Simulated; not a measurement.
Here is the system:

Al$_{2}$O$_{3}$:
```
Al2O3
1.0
    2.37628     1.37194     4.32641
   -2.37628     1.37194     4.32641
    0.00000    -2.74389     4.32641
Al O
4 6
Cartesian
  0.00000   0.00000   4.56637
  0.00000   0.00000   1.92325
  0.00000   0.00000   8.41287
  0.00000   0.00000  11.05599
 -0.92095   1.37194   7.57122
 -0.72767  -1.48353   7.57122
  1.64861   0.11159   7.57122
  0.92095  -1.37194   5.40802
  0.72767   1.48353   5.40802
 -1.64861  -0.11159   5.40802
```

This is the HSE06-relaxed structure.

Problem. All from HSE06 (plane waves, PAW), unless another level is named. Predict the band gap.

Solution. 8.16 eV (direct).

Problem. What about the valence-band maximum?

Solution. at Γ.

Space group R-3c (corundum). Symmetry was held in the HSE06 relaxation. The hybrid was solved on a coarse mesh, the path and, where they were found, the r²SCAN edge points; its band edges are the extreme levels among these.

Potentials: the later of the program's two PAW sets.
